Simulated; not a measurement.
InF₃:
```yaml
crystal:
  lattice:
    - [2.64981, 1.52987, 4.86798]
    - [-2.64981, 1.52987, 4.86798]
    - [0.00000, -3.05974, 4.86798]
  atoms:
    - { symbol: In, position: [0.50000, 0.50000, 0.50000] }
    - { symbol: In, position: [0.00000, 0.00000, 0.00000] }
    - { symbol: F, position: [0.38284, 0.75000, 0.11716] }
    - { symbol: F, position: [0.61716, 0.25000, 0.88284] }
    - { symbol: F, position: [0.11716, 0.38284, 0.75000] }
    - { symbol: F, position: [0.88284, 0.61716, 0.25000] }
    - { symbol: F, position: [0.75000, 0.11716, 0.38284] }
    - { symbol: F, position: [0.25000, 0.88284, 0.61716] }
```

Relaxed with r²SCAN. Special points in fractions of this cell's reciprocal vectors: Γ (0.000, 0.000, 0.000); T (0.500, 0.500, 0.500); H2 (0.767, 0.233, 0.500); H0 (0.500, -0.233, 0.233); L (0.500, 0.000, 0.000); S0 (0.366, -0.366, 0.000); S2 (0.634, 0.000, 0.366); F (0.500, 0.000, 0.500).

**Question.** List the band energies nearest the valence-band maximum at these points for plane-wave PAW r²SCAN.

**Answer.** In eV from the valence-band maximum; about four levels below and three above (degenerate sets whole), none deeper than 8.9 eV; points with the same levels are listed once.

| k | below | above |
|---|---|---|
| Γ | -0.11 -0.11 -0.05 -0.05 | 5.13 10.90 11.79 |
| T | -0.18 -0.18 -0.18 -0.18 | 7.63 7.63 12.84 12.84 |
| H2 | -0.23 -0.23 -0.10 -0.10 | 8.32 8.32 11.19 11.19 |
| L | -0.28 -0.28 -0.17 -0.17 | 7.80 7.80 12.23 12.23 |
| S0 | -0.23 -0.22 -0.19 -0.06 | 8.05 8.49 11.03 |
| F | -0.27 -0.24 -0.07 0.00 | 7.70 9.43 10.74 |

Space group R-3c. The first step of the workflow began from a Materials Project structure, measured or hypothetical; the Crystallography Open Database files this formula in space group No. 167, but the cells were not matched. Whether it is the stable phase at ambient conditions was not checked. The r²SCAN relaxation kept the symmetry of its start; whether a distortion lowers the energy is not shown. Scalar-relativistic: spin–orbit coupling is off unless named, which matters more the heavier the elements.

Potentials: the earlier of the program's two PAW sets. The files were generated under PBE; for other functionals the program regenerates the frozen cores, and for LDA and PBEsol the local potential too.
